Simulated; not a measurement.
**Computed properties of ZrW₂**

ZrW$_{2}$:
```cif
data_W16Zr8
_chemical_formula_sum 'Zr8 W16'
_space_group_name_H-M_alt 'Fd-3m :1'
_space_group_IT_number 227
_space_group_name_Hall 'F 4d 2 3 -1d'
_cell_length_a 7.65414
_cell_length_b 7.65414
_cell_length_c 7.65414
_cell_angle_alpha 90.000
_cell_angle_beta 90.000
_cell_angle_gamma 90.000
loop_
_atom_site_label
_atom_site_type_symbol
_atom_site_symmetry_multiplicity
_atom_site_Wyckoff_symbol
_atom_site_fract_x
_atom_site_fract_y
_atom_site_fract_z
_atom_site_occupancy
Zr1 Zr 8 a 0.00000 0.00000 0.00000 1
W1 W 16 d 0.62500 0.62500 0.62500 1
```
(The calculation used a cell of 6 atoms; values per cell refer to that cell.)

Space group Fd-3m (No. 227), cubic Laves (MgCu2 type); conventional cell a = 7.6541 Å, b = 7.6541 Å, c = 7.6541 Å, α = 90.00°, β = 90.00°, γ = 90.00°.

Method: PBE (plane waves, PAW). Geometry: relaxed at this level of theory. Other levels are named where they apply.

Cell and energy:

```json
{
 "volume_per_atom": "18.68 Å³",
 "density": "13.59 g/cm³",
 "Formation energy from the elements (no fitted shifts)": "-0.15 eV/atom"
}
```

Electronic structure:

```json
{
 "electronic_character": "metallic (no gap)",
 "Density of states at the Fermi level": "0.44 states/eV per atom (mean over ±0.08 eV)"
}
```

Mechanics:

```json
{
  "Bulk modulus (Birch–Murnaghan fit)": "213 GPa",
  "Pressure derivative B′": "4.0"
}
```

The workflow started from an entry of the Crystallography Open Database (COD). Its standing as an ambient phase is unchecked. The PBE relaxation kept the symmetry of its start; its stability against distortions is not shown here. No spin polarisation was allowed. The references are the lowest solids computed at this level, not always the standard phases. Scalar-relativistic: spin–orbit coupling is off unless named, which matters more the heavier the elements.

Potentials: the later of the program's two PAW sets.
